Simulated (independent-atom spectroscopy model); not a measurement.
Calculated: specular X-ray reflectivity by Parratt recursion with Névot-Croce roughness and Henke factors; no beam divergence or background; θ is the grazing angle of incidence, not 2θ. Photon energy 8047.8 eV (λ = 1.5406 Å).

Q: A film of Ir lies on Si (density 2.33 g/cm³, roughness 0.61 nm). What thickness, density and surface roughness give this curve?

(θ (°), log₁₀ R): (0.100, -0.02), (0.150, -0.02), (0.200, -0.03), (0.250, -0.04), (0.300, -0.06), (0.350, -0.07), (0.400, -0.09), (0.450, -0.12), (0.500, -0.17), (0.550, -0.27), (0.600, -0.46), (0.650, -0.87), (0.700, -1.71), (0.750, -1.90), (0.800, -1.52), (0.850, -1.46), (0.900, -1.59), (0.950, -1.88), (1.000, -2.40), (1.050, -3.32), (1.100, -3.05), (1.150, -2.59), (1.200, -2.45), (1.250, -2.47), (1.300, -2.62), (1.350, -2.92), (1.400, -3.43), (1.450, -4.38), (1.500, -4.07), (1.550, -3.57), (1.600, -3.38), (1.650, -3.37), (1.700, -3.48), (1.750, -3.71), (1.800, -4.11), (1.850, -4.83), (1.900, -5.49), (1.950, -4.69), (2.000, -4.38), (2.050, -4.29)

A: The curve was made with thickness 9.81 nm, density 20.14 g/cm³ and roughness 0.61 nm. In a fit the fringe spacing fixes the thickness, the fringe contrast, and the critical angle where the film's is the higher one, the density, and the decay at high angle the roughness. Three successive clear minima on this grid, from 1.05° to 1.9°, give λ/(2Δsin θ) ≈ 10 nm without a refraction correction.
